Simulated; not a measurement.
An unnamed-code run. Input:

Unnamed-code input:
```yaml
crystal:
  lattice:
    - [3.3696489521, 0.0, 0.0]
    - [0.0, 3.3696489521, 0.0]
    - [0.0, 0.0, 3.3696489521]
  atoms:
    - { symbol: Sc, position: [0.5, 0.5, 0.5] }
    - { symbol: Al, position: [0.0, 0.0, 0.0] }
kpoints:
  mp_grid: { grid: [12, 12, 12] }
  band_path:
    path:
      - [[0.0, 0.0, 0.0], [0.0, 0.5, 0.0], [0.5, 0.5, 0.0], [0.0, 0.0, 0.0], [0.5, 0.5, 0.5], [0.0, 0.5, 0.0]]  # Γ-X-M-Γ-R-X
      - [[0.5, 0.5, 0.5], [0.5, 0.5, 0.0]]  # R-M
    npoints: 18
hamiltonian:
  xc: r2scan
  pseudopotentials: { kind: paw }
scf:
  n_extra_bands: 8
  convergence: { dr2_threshold: 0.0000000001 }
  occupations: { method: gaussian, width: 0.1 }
checkpoint: { write: metal.run }
output:
  forces: true
  stress: true
  eigenvalues: true
  cutoff_correction: 700 eV
  dos:
    e_range: [-15.0, 12.0]
    de: 0.05
    nscf_kmesh: { grid: [18, 18, 18] }
    projected: { site_lists: { cell: [Al, Sc] } }
```

Output (shortened):

```
Pseudopotentials: kind: paw
Pseudopotential: Sc, paw, valence charge 11
Pseudopotential: Al, paw, valence charge 3
Functional definition: r2SCAN
Crystal: 2 atoms, lattice volume = 38.261 Å³
Basis set: ecut = 500 eV, 949 PW (Γ), exchange–correlation on 100×100×100 points (64 copies of the dense FFT grid, shifted against one another)
Bands: 15, of which v1, the nominal top of the filled ones, is band 7 counted from 1 (6 counted from 0)
Symmetry: 48 space group operations
Space group: Pm-3m (ITA 221), of the structure as read, at distance tolerance 3.4e-5 Å
k-points: 84 of 1728
PAW frozen core: Sc, regenerated for the run's functional
PAW frozen core: Al, regenerated for the run's functional
Initial wavefunctions: pseudopotential atomic-orbital guess
Eigensolver: davidson
Functional: x = r2scan, c = r2scan; τ floored in thin density (d = 2e-4 eV/Å³)
SCF iter   1: F=—  HF=-2681.934689 eV  |F-HF|=—  |Δ(HF+E_count)|=         —  Δρ=7.69e-3  dr2=1.96e-2  dr2_τ=8.90e-3  ethr=1.77e-3  ⟨swp⟩=5.0  Hψ=6084  notcnv=0
all-band conjugate gradients solve this SCF's bands
preconditioner: auto → none
SCF iter   2: F=—  HF=-2681.967625 eV  |F-HF|=—  |Δ(HF+E_count)|=   3.29e-2  Δρ=3.49e-3  dr2=4.30e-3  dr2_τ=1.73e-4  ethr=1.40e-4  ⟨swp⟩=2.7  Hψ=2885  notcnv=0  defer=171
SCF iter   3: F=—  HF=-2681.966829 eV  |F-HF|=—  |Δ(HF+E_count)|=   7.96e-4  Δρ=6.20e-4  dr2=1.48e-4  dr2_τ=1.22e-5  ethr=3.07e-5  ⟨swp⟩=2.4  Hψ=1562  notcnv=0  defer=171
SCF iter   4: F=—  HF=-2681.966862 eV  |F-HF|=—  |Δ(HF+E_count)|=   3.27e-5  Δρ=1.88e-4  dr2=1.91e-5  dr2_τ=1.08e-6  ethr=1.06e-6  ⟨swp⟩=2.4  Hψ=1634  notcnv=0  defer=171
SCF iter   5: F=—  HF=-2681.966857 eV  |F-HF|=—  |Δ(HF+E_count)|=   4.82e-6  Δρ=3.54e-5  dr2=2.02e-7  dr2_τ=3.22e-8  ethr=1.36e-7  ⟨swp⟩=2.5  Hψ=1564  notcnv=0  defer=171
SCF iter   6: F=—  HF=-2681.966860 eV  |F-HF|=—  |Δ(HF+E_count)|=   2.55e-6  Δρ=5.34e-6  dr2=6.58e-9  dr2_τ=1.30e-9  ethr=1.44e-9  ⟨swp⟩=2.3  Hψ=1599  notcnv=0  defer=171
SCF iter   7: F=—  HF=-2681.966860 eV  |F-HF|=—  |Δ(HF+E_count)|=  5.81e-10  Δρ=8.20e-7  dr2=2.34e-10  dr2_τ=3.73e-11  ethr=4.70e-11  ⟨swp⟩=2.2  Hψ=1358  notcnv=0  defer=171
SCF iter   8: F=-2681.966860 eV  HF=-2681.966860 eV  |F-HF|=3.64e-12  |Δ(HF+E_count)|=  1.52e-10  Δρ=2.81e-7  dr2=3.71e-11  dr2_τ=1.72e-12  ethr=1.00e-12  ⟨swp⟩=7.9  Hψ=4493  notcnv=0
SCF 1 converged in 8 iterations: F = -2681.966860 eV  dr2 = 3.71e-11
NSCF: frozen V_eff on 110 k-points
NSCF: frozen V_eff on 220 k-points
SCF converged after 8 iterations
Free energy (F): -2681.966860 eV
Harris-Foulkes:  -2681.966860 eV  (|F-HF|=3.64e-12)
Internal energy: -2681.963645 eV  (E = F + TS)
E sigma→0 (E₀):  -2681.965253 eV
Entropy (-TS):   -0.003214 eV (-1.607 meV/atom)
Estimated correction to a cutoff of 700 eV: -0.003297 eV
Fermi energy:    9.710151 eV
--- Per-component energies (eV) ---
  E_band       = -163.003328
  E_kinetic    = 284.952373
  E_local      = -913.061140  (includes V_loc(G=0)·N_el)
  E_nonlocal   = 91.758685
  E_hartree    = 330.807802
  E_xc         = -137.456819
  E_vxc        = -173.297765  (∫ρ·V_xc dr)
  E_paw        = -1437.469508  (= ΣΔE_a)
  E_vpaw       = -125.377307  (= ΣTr[D̂ρ^β])
  E_aug_tail   = 0.000004  (compensation charges beyond the density's cutoff)
  E_vtau       = 10.406271  (kinetic-family band-sum trace: ∫τ·v_τ [+ j·A + Jᵃ·Aᵃ] dr)
  E_ewald      = -901.196443
  E_core_change = -0.298600  (= ΣΔE_core)
  E_smearing   = -0.003214  (= −TS)
  E_closure    = 0.000000  (closes the sum)
  Σ components = -2681.966860   (vs F -2681.966860, Δ=0.00e0)
  [band-id]    e_kinetic+e_local+e_nonlocal+2·e_hartree+e_vxc+e_vpaw+e_augmentation_tail+e_vtau = -163.003275   (vs E_band -163.003328, Δ=5.28e-5)
--- Forces (eV/Å), atoms counted from 1 ---
  atom   1  Sc     0.00000000     0.00000000     0.00000000
  atom   2  Al     0.00000000     0.00000000     0.00000000
  max |Σ_I F_I| component: 0.0 eV/Å
--- Stress (GPa, compression-positive) ---
       -0.000146       0.000000       0.000000
        0.000000      -0.000146       0.000000
        0.000000       0.000000      -0.000146
  P = ⅓ Tr σ = -0.0001 GPa (-0.001 kbar)
  The stress holds the Pulay correction. Without it, at fixed plane waves, as pw.x and ABINIT print it: P = -0.0622 GPa
  The stress includes an estimate of the error left by incomplete SCF convergence (largest component 0.0000 GPa).
--- Band table (eV; the first three rows and the last of 84) ---
  k-point 0: bands = ["-41.9183", "-19.5104", "-19.5104", "-19.5104", "0.6849", "9.0127", "9.0127", "12.6621", "12.6621", "12.6621", "13.5893", "13.5893", "13.5893", "18.5898", "18.5898"]
  k-point 1: bands = ["-41.9173", "-19.5232", "-19.5093", "-19.5093", "0.7894", "8.8909", "9.0678", "12.2957", "12.2957", "12.6775", "13.3170", "14.0259", "14.0259", "18.4067", "18.8938"]
  k-point 2: bands = ["-41.9145", "-19.5577", "-19.5062", "-19.5062", "1.0985", "8.4436", "9.2260", "11.7500", "11.7500", "12.7199", "12.9372", "14.7889", "14.7889", "17.9093", "19.2961"]
  k-point 83: bands = ["-41.8739", "-19.6441", "-19.6441", "-19.6441", "6.9715", "6.9715", "6.9715", "9.4202", "12.6244", "12.6244", "12.6244", "13.6951", "13.6951", "16.7319", "16.7319"]
  band table: 15 of 15 bands, residual norms ≤ 1.0e-3 eV
```

Cost: very roughly 20 core-seconds on shared cores.

The workflow started from a Materials Project entry (that database holds measured and hypothetical structures alike); the Crystallography Open Database copy checked does not list it. With Sc and Al taken as one species the cell has the higher symmetry Im-3m, so it may be an ordered model of a mixed-site phase. Its standing as an ambient phase is unchecked. Symmetry was held in the r²SCAN relaxation; whether a distortion lowers the energy is not shown. No spin polarisation was allowed.

Potentials: the later of the program's two PAW sets.

The unnamed code is a plane-wave DFT program.
